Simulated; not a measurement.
A starting guess for ZnCu2SnS4:

```
CELL_PARAMETERS angstrom
     -2.71350     2.71350     5.43550
      2.71350    -2.71350     5.43550
      2.71350     2.71350    -5.43550
ATOMIC_POSITIONS crystal
  Cu 0.00000 0.00000 0.00000
  Cu 0.75000 0.25000 0.50000
  Zn 0.25000 0.75000 0.50000
  Sn 0.50000 0.50000 0.00000
  S  0.62900 0.62800 0.51300
  S  0.11500 0.11600 0.48700
  S  0.37200 0.88500 0.00100
  S  0.88400 0.37100 0.99900
```

Problem. What pressure and largest force component does plane-wave PAW PBE find here?

Solution. 2.1 GPa and 0.52 eV/Å.

Problem. Cell and atoms are relaxed under the start's symmetry. What changes?

Solution. The volume grows by 2.1 % and the energy changes by -10 meV/atom; space group I-4. Structure at the end of this first relaxation, on a 6×6×6 k-mesh:
```
CELL_PARAMETERS angstrom
     -2.73566     2.73566     5.46199
      2.73566    -2.73566     5.46199
      2.73566     2.73566    -5.46199
ATOMIC_POSITIONS crystal
  Cu 0.00000 0.00000 0.00000
  Cu 0.75000 0.25000 0.50000
  Zn 0.25000 0.75000 0.50000
  Sn 0.50000 0.50000 0.00000
  S  0.63681 0.62892 0.52450
  S  0.10442 0.11231 0.47550
  S  0.37108 0.89558 0.00789
  S  0.88769 0.36319 0.99211
```

The PBE relaxation kept the symmetry of its start. No spin polarisation was allowed. Spin–orbit coupling is left out wherever it is not named.

Potentials: the later of the program's two PAW sets.
